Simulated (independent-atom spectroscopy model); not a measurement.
Simulated: specular X-ray reflectivity by Parratt recursion with Névot-Croce roughness and Henke factors; no beam divergence or background; θ is the grazing angle of incidence, not 2θ. Photon energy 8047.8 eV (λ = 1.5406 Å).

Question: A film of MgF₂ lies on SiC (density 3.21 g/cm³, roughness 0.22 nm). What thickness, density and surface roughness give this curve?

| θ (°) | log₁₀ R |
| --- | --- |
| 0.1 | 0.00 |
| 0.15 | -0.01 |
| 0.2 | -0.01 |
| 0.25 | -0.06 |
| 0.3 | -1.03 |
| 0.35 | -1.51 |
| 0.4 | -2.07 |
| 0.45 | -2.07 |
| 0.5 | -2.26 |
| 0.55 | -2.68 |
| 0.6 | -2.82 |
| 0.65 | -2.79 |
| 0.7 | -3.00 |
| 0.75 | -3.35 |
| 0.8 | -3.37 |
| 0.85 | -3.33 |
| 0.9 | -3.53 |
| 0.95 | -3.85 |
| 1 | -3.83 |
| 1.05 | -3.77 |
| 1.1 | -3.97 |
| 1.15 | -4.28 |
| 1.2 | -4.23 |
| 1.25 | -4.16 |
| 1.3 | -4.35 |
| 1.35 | -4.67 |
| 1.4 | -4.61 |
| 1.45 | -4.51 |
| 1.5 | -4.69 |
| 1.55 | -5.03 |
| 1.6 | -4.98 |
| 1.65 | -4.85 |
| 1.7 | -5.00 |
| 1.75 | -5.38 |
| 1.8 | -5.33 |
| 1.85 | -5.16 |
| 1.9 | -5.30 |
| 1.95 | -5.72 |
| 2 | -5.70 |
| 2.05 | -5.48 |

Answer: The curve was made with thickness 21.5 nm, density 2.92 g/cm³ and roughness 0.46 nm. In a fit the fringe spacing fixes the thickness, the fringe contrast the density (the film is lighter than the substrate, whose critical angle can dominate), and the decay at high angle the roughness. Three successive clear minima on this grid, from 1.55° to 1.95°, give λ/(2Δsin θ) ≈ 22 nm without a refraction correction.
